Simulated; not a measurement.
Q: HgI in space group I4/mmm (No. 139; Hg on 4e, I on 4e) is relaxed with PBE in a plane-wave PAW code. What lattice parameters of the conventional cell result?

A: a = 5.253 Å, c = 11.800 Å.

Q: Give the free coordinates with the occupied sites.

A: In one choice of origin and axes:

| atom | site | symmetry | x | y | z |
|---|---|---|---|---|---|
| Hg | 4e | 4mm | 0.0000 | 0.0000 | 0.1122 |
| I | 4e | 4mm | 0.0000 | 0.0000 | 0.3452 |

Q: Is it a metal or does it have a gap at this level?

A: A gap of 1.76 eV, indirect.

The workflow started from an entry of the Crystallography Open Database (COD). Its standing as an ambient phase is unchecked. Symmetry was held in the PBE relaxation; its stability against distortions is not shown here. The volume lies over 15 % above that of the usual cell of this phase: another minimum, or an error of the functional. A crystal of weakly bound molecules computed without a dispersion correction: the cell and the soft elastic constants depend strongly on that. Scalar-relativistic: spin–orbit coupling is off unless named, which matters more the heavier the elements.

Potentials: the later of the program's two PAW sets.
